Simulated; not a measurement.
TiSe2:
```cif
data_Se2Ti
_chemical_formula_sum 'Se2 Ti1'
_space_group_name_H-M_alt 'P-3m1'
_space_group_IT_number 164
_space_group_name_Hall '-P 3 2"'
_cell_length_a 3.48229
_cell_length_b 3.48229
_cell_length_c 5.86341
_cell_angle_alpha 90.000
_cell_angle_beta 90.000
_cell_angle_gamma 120.000
loop_
_atom_site_label
_atom_site_type_symbol
_atom_site_symmetry_multiplicity
_atom_site_Wyckoff_symbol
_atom_site_fract_x
_atom_site_fract_y
_atom_site_fract_z
_atom_site_occupancy
Se1 Se 2 d 0.33333 0.66667 0.26483 1
Ti1 Ti 1 a 0.00000 0.00000 0.00000 1
```

Relaxed at zero pressure with PBE+D3(BJ) (plane waves, PAW).

Question: The volume is raised by 9 % and shape and atoms relax at that volume. What pressure results, and how do the axes share the change?

Answer: -2.1 GPa; a 1.1 %, b 1.1 %, c 6.5 %; the energy rises by 15 meV/atom.

Question: Give the new structure.

Answer: 
Space group P-3m1 (No. 164); a = 3.522 Å, b = 3.522 Å, c = 6.247 Å, α = 90.00°, β = 90.00°, γ = 120.00°

```tsv
atom	site	symmetry	x	y	z
Se	2d	3m.	0.3333	0.6667	0.2485
Ti	1a	-3m.	0.0000	0.0000	0.0000
```

The phase is kept; no other phase was compared at this pressure.

The cell was relaxed with PBE+D3(BJ) under the symmetry of its start; of distortions, only those at the zone centre were tested. No spin polarisation was allowed.

Potentials: the later of the program's two PAW sets.
